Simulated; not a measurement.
## Stress against strain in LaTl

```
CELL_PARAMETERS angstrom
3.93600 0.00000 0.00000
0.00000 3.93600 0.00000
0.00000 0.00000 3.93600
ATOMIC_POSITIONS crystal
La 0.00000 0.00000 0.00000
Tl 0.50000 0.50000 0.50000
```

Atom numbers follow the list: La1, Tl2.

The cell is COD entry 1523872, as deposited and not checked against the literature; nothing was relaxed.

No spin–orbit coupling, which matters for the heavy atoms here.

Computed with an electronic-structure code, DFT, PBEsol, all-electron LAPW, scalar-relativistic.

Settings: a Γ-centred 10×10×10 k mesh, Fermi–Dirac smearing of 0.05 eV, basis error target 0.25 meV/atom, no spin polarisation.

The strain is applied along the Cartesian axes of the cell as listed (γ is the engineering shear, twice εxy = εyz = εzx). Fractional coordinates are held (clamped ions).

σ is the change of stress from the unstrained cell, whose pressure is -0.64 GPa (positive in compression); in σ tension is positive, so slopes are stress–strain coefficients at that pressure. In a metal the k mesh adds noise.

Only quantities that a quadratic follows smoothly over the whole series are listed; rougher ones are left out.

```tsv
γ	σxy (GPa)
-0.0200	-0.67
0.0000	0.00
0.0100	0.27
0.0200	0.50
```

Fit the series and read off the stiffness at zero strain.

Least-squares fits y = p0 + p1 x + p2 x² to the rows give σxy (GPa): p1 = 29.2, p2 = -210. So C44 (clamped ions) = 29 GPa.

One run, at γ = -0.0100, is withheld. Predict its row.

The fits give -0.31; the run gave -0.32.

Timing: 5 timed runs behind this (inputs of 2 atoms) needed 31 to 70 s of wall time each (median 63 s), on one thread of Arm Neoverse V1 or Intel Xeon 6975P-C (Granite Rapids). Launch command: `dft run input.yaml --threads 1 --pin off --max-ram 3072MiB --backend cpu --events-out ev --progress --plain --runs-dir out`. The hosts were shared, so the times are rough. The program was a development build.
